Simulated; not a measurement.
**Hf2NbN2 and its competing phases**

Method: DFT PBE, scalar-relativistic, plane waves, PAW. Settings: cutoff 420 eV, Γ-centred meshes spaced at most about 0.3 Å⁻¹, and about 0.25 Å⁻¹ or finer for metals (2π included), Gaussian smearing. No spin polarisation.

Formation energies are uncorrected and refer to the elements' standard structures at the same level (N₂ as a molecule).

Temperature and zero-point effects are left out. Spin–orbit coupling, which can matter for Hf, is left out.

The competitors are the elements and 14 reference phases of this chemical system (from databases or known types, among them Hf2N, Hf3N2, Hf3N4, Hf4N3, HfN, HfNb, HfNbN2, Nb2N), relaxed at the same level; other known phases may be missing.

The candidate was reached from: a relaxed cell, shaken at random and relaxed again.

```xyz
10
Lattice="4.6622 -2.7434 0.0000 4.6622 2.7434 0.0000 0.0000 0.0000 5.4412" Properties=species:S:1:pos:R:3 pbc="T T T"
Hf    3.0579    0.9265    1.3603
Hf    3.0579   -0.9265    4.0809
Hf    6.2665    0.9265    1.3603
Hf    6.2665   -0.9265    4.0809
Nb    4.6622   -2.0414    1.3603
Nb    4.6622    2.0414    4.0809
N     1.5855    0.0000    0.0000
N     7.7390    0.0000    2.7206
N     7.7390    0.0000    0.0000
N     1.5855    0.0000    2.7206
```

**Question.** Into what would it decompose?

**Answer.** Its formation energy is -1.149 eV/atom. The lowest competing mixture at this composition is this:

```csv
phase,space group,source,share of atoms,ΔE_f (eV/atom)
Nb,-,element,0.2000,0.000
HfN,Fm-3m (No. 225),textbook type,0.8000,-1.657
```

The mixture lies at -1.326 eV/atom, and the candidate lies 177 meV/atom above it (176 meV/atom from unrounded values). The candidate matches no cell in the subsets of the Crystallography Open Database and the Materials Project at hand. It is metastable at best. Whether it is a true minimum wasn't tested by phonons.
